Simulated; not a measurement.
```yaml
crystal:
  lattice:
    - [0.0, 3.6187893655, 3.6187893655]
    - [3.6187893655, 0.0, 3.6187893655]
    - [3.6187893655, 3.6187893655, 0.0]
  atoms:
    - { symbol: Ac, position: [0.0, 0.0, 0.0] }
    - { symbol: Re, position: [0.5, 0.5, 0.5] }
    - { symbol: Re, position: [0.25, 0.25, 0.25] }
    - { symbol: Re, position: [0.75, 0.75, 0.75] }
basis:
  ecutwfc: 600
  ecutrho_ratio: 5
kpoints:
  mp_grid: { grid: [8, 8, 8] }
hamiltonian:
  xc: pbesol
scf:
  occupations: { method: gaussian, width: 0.05 }
output:
  forces: true
  stress: true
  eigenvalues: true
```

Q: What does this input ask for?

A: It asks for a single-point calculation of AcRe3 with PBEsol (scalar-relativistic), a cutoff of 600 eV (density cutoff 5 times that), a Γ-centred 8×8×8 mesh and Gaussian smearing of 0.05 eV, without spin polarisation. Forces, stress and eigenvalues are wanted.

Q: How large is the problem?

A: 66 valence electrons, 3143 plane waves at Γ, 48 symmetry operations and 29 irreducible k-points; it took 8 SCF iterations in all.

This is a trial structure made by placing the elements on a prototype's sites, so it needn't be the stable form.

Time and hardware: the PBEsol single point behind this (4 atoms in its input) took 4.2 s of wall time on 4 threads (processor not recorded). The program was a development build.
